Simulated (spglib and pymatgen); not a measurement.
## Ti2O3 in R-3c

Space group R-3c, hexagonal axes (No. 167); a = b = 5.107 Å, c = 13.777 Å, α = β = 90.00°, γ = 120.00°

```
atom  site  symmetry       x       y       z
----  ----  --------  ------  ------  ------
Ti     12c        3.  0.0000  0.0000  0.1555
O      18e        .2  0.3144  0.3144  0.7500
```

**Question.** Expand the sites to the full conventional cell.

**Answer.** 30 atoms, in fractional coordinates:

| atom | x | y | z |
|---|---|---|---|
| Ti | 0.0000 | 0.0000 | 0.1555 |
| Ti | 0.0000 | 0.0000 | 0.3445 |
| Ti | 0.0000 | 0.0000 | 0.6555 |
| Ti | 0.0000 | 0.0000 | 0.8445 |
| Ti | 0.3333 | 0.6667 | 0.0112 |
| Ti | 0.3333 | 0.6667 | 0.3222 |
| Ti | 0.3333 | 0.6667 | 0.5112 |
| Ti | 0.3333 | 0.6667 | 0.8222 |
| Ti | 0.6667 | 0.3333 | 0.1778 |
| Ti | 0.6667 | 0.3333 | 0.4888 |
| Ti | 0.6667 | 0.3333 | 0.6778 |
| Ti | 0.6667 | 0.3333 | 0.9888 |
| O | 0.0000 | 0.3144 | 0.2500 |
| O | 0.0000 | 0.6856 | 0.7500 |
| O | 0.0189 | 0.3523 | 0.9167 |
| O | 0.0189 | 0.6667 | 0.4167 |
| O | 0.3144 | 0.0000 | 0.2500 |
| O | 0.3144 | 0.3144 | 0.7500 |
| O | 0.3333 | 0.3523 | 0.4167 |
| O | 0.3333 | 0.9811 | 0.9167 |
| O | 0.3523 | 0.0189 | 0.5833 |
| O | 0.3523 | 0.3333 | 0.0833 |
| O | 0.6477 | 0.6667 | 0.9167 |
| O | 0.6477 | 0.9811 | 0.4167 |
| O | 0.6667 | 0.0189 | 0.0833 |
| O | 0.6667 | 0.6477 | 0.5833 |
| O | 0.6856 | 0.0000 | 0.7500 |
| O | 0.6856 | 0.6856 | 0.2500 |
| O | 0.9811 | 0.3333 | 0.5833 |
| O | 0.9811 | 0.6477 | 0.0833 |

Coordinates from mp-458 of the Materials Project (computed, not measured). Worked out with spglib and pymatgen to 0.01 Å.
